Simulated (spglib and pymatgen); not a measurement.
Space group Pm-3m (No. 221); a = 2.819 Å, b = 2.819 Å, c = 2.819 Å, α = 90.00°, β = 90.00°, γ = 90.00°

| atom | site | symmetry | x | y | z |
|---|---|---|---|---|---|
| Al | 1a | m-3m | 0.0000 | 0.0000 | 0.0000 |
| Co | 1b | m-3m | 0.5000 | 0.5000 | 0.5000 |

All Co atoms are moved by 0.15 Å along [001], the rest is kept.

Give the symmetry of the changed crystal and its independent sites.

Tetragonal, point group 4mm (order 8, from 48), Pearson symbol tP2. (No energy is implied.) Sites in one of the equivalent settings:

Space group P4mm (No. 99); a = b = c = 2.819 Å, α = β = γ = 90.00°

| atom | site | symmetry | x | y | z |
|---|---|---|---|---|---|
| Al | 1a | 4mm | 0.0000 | 0.0000 | 0.0000 |
| Co | 1b | 4mm | 0.5000 | 0.5000 | 0.5532 |

Coordinates from mp-284 of the Materials Project (computed, not measured). Worked out with spglib and pymatgen to 0.01 Å.
